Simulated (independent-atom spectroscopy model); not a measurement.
## X-ray reflectivity of Ir / Ag / Al₂O₃

Model calculation of the specular X-ray reflectivity by Parratt recursion with Névot-Croce roughness and Henke factors; no beam divergence or background; θ is the grazing angle of incidence, not 2θ. Photon energy 8047.8 eV; layers from the top.

```
layer  density (g/cm³)  thickness (nm)  roughness of its top (nm)
   Ir            21.73            49.9                       0.82
   Ag              9.2            9.23                       0.19
Al₂O₃             3.95       substrate                       0.53
```

```
θ (°)  log₁₀ R
 0.07    -0.01
 0.09    -0.01
 0.11    -0.02
 0.13    -0.02
 0.15    -0.02
 0.17    -0.03
 0.19    -0.03
 0.21    -0.03
 0.23    -0.04
 0.25    -0.04
 0.27    -0.05
 0.29    -0.05
 0.31    -0.06
 0.33    -0.06
 0.35    -0.07
 0.37    -0.07
 0.39    -0.08
 0.41    -0.09
 0.43    -0.10
 0.45    -0.11
 0.47    -0.12
 0.49    -0.13
 0.51    -0.16
 0.53    -0.18
 0.55    -0.22
 0.57    -0.30
 0.59    -0.43
 0.61    -0.60
 0.63    -0.76
 0.65    -0.91
 0.67    -1.04
 0.69    -1.18
 0.71    -1.23
 0.73    -1.42
 0.75    -1.44
 0.77    -1.53
 0.79    -1.71
 0.81    -1.70
 0.83    -1.76
 0.85    -1.97
 0.87    -1.98
 0.89    -1.94
 0.91    -2.16
 0.93    -2.32
 0.95    -2.12
 0.97    -2.23
 0.99    -2.67
 1.01    -2.39
 1.03    -2.29
 1.05    -2.72
```

The reflectivity stays below one half from 0.59° on. Away from its ends the grid shows 3 minima deeper than 0.02 in log₁₀ R, and log₁₀ R is -2.7 at 1.05°. Above the critical angle this step would barely resolve the fastest fringes.
